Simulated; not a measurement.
The relaxed structure here is a generated cell of WC: the first start was made by a random draw of sites in a space group, and the end was not matched to a known phase here, so it may be hypothetical. Known forms of WC include space group No. 187.

One stationary structure of WC. Space group Cmcm (No. 63). Calculation: PBE (plane waves to 420 eV, PAW, scalar-relativistic).

```cif
data_C8W8
_chemical_formula_sum 'C8 W8'
_space_group_name_H-M_alt 'Cmcm'
_space_group_IT_number 63
_space_group_name_Hall '-C 2c 2'
_cell_length_a 5.02954
_cell_length_b 6.81558
_cell_length_c 5.70581
_cell_angle_alpha 90.000
_cell_angle_beta 90.000
_cell_angle_gamma 90.000
loop_
_atom_site_label
_atom_site_type_symbol
_atom_site_symmetry_multiplicity
_atom_site_Wyckoff_symbol
_atom_site_fract_x
_atom_site_fract_y
_atom_site_fract_z
_atom_site_occupancy
C1 C 8 d 0.25000 0.25000 0.00000 1
W1 W 4 a 0.00000 0.00000 0.00000 1
W2 W 4 c 0.00000 0.37398 0.25000 1
```
(The calculation used a cell of 8 atoms; values per cell refer to that cell.)

- Volume per atom = 12.22 Å³
- Density = 13.30 g/cm³
- Band gap = no gap (metallic)
- Density of states at the Fermi level = about 0.44 states/eV/atom (0.05 eV Fermi–Dirac broadening, 12×12×8 k-mesh)
- Shortest distances = C–W 2.08 Å; C–C 2.51 Å; W–W 2.85 Å
- k-mesh = 12×12×8

Band energies at high-symmetry points (eV from the Fermi level; labels of this space group; no spin-orbit coupling), from −5 eV up to 2.5 eV:

| point | energies |
|---|---|
| Γ | -4.81 -4.46 -4.04 -3.69 -3.31 -3.17 -2.30 -2.16 -0.88 -0.33 -0.13 0.00 0.70 1.35 1.64 1.82 1.99 |
| Y | -4.94 -4.73 -3.66 -3.55 -2.67 -2.02 -1.42 -0.74 -0.48 0.10 0.90 1.14 1.62 2.11 2.27 |
| C0 | -4.92 -3.67 -3.63 -2.50 -2.21 -1.31 -1.26 -0.20 0.35 0.48 0.70 1.43 1.62 |
| Σ0 | -4.92 -3.67 -3.63 -2.50 -2.21 -1.31 -1.26 -0.20 0.35 0.48 0.70 1.43 1.62 |
| Z | -4.92 -4.92 -4.29 -4.29 -3.78 -3.78 -3.44 -3.44 -1.82 -1.82 -0.45 -0.45 -0.25 -0.25 0.09 0.09 1.30 1.30 1.73 1.73 |
| A0 | -4.80 -4.80 -4.02 -4.02 -2.12 -2.12 -1.69 -1.69 -0.47 -0.47 0.36 0.36 1.86 1.86 |
| E0 | -4.80 -4.80 -4.02 -4.02 -2.12 -2.12 -1.69 -1.69 -0.47 -0.47 0.36 0.36 1.86 1.86 |
| T | -4.25 -4.25 -2.18 -2.18 -1.57 -1.57 -0.41 -0.41 1.20 1.20 1.63 1.63 2.43 2.43 |

No spin polarisation in the result.

The run could not lose the symmetry of its start, so the end can be a saddle point.
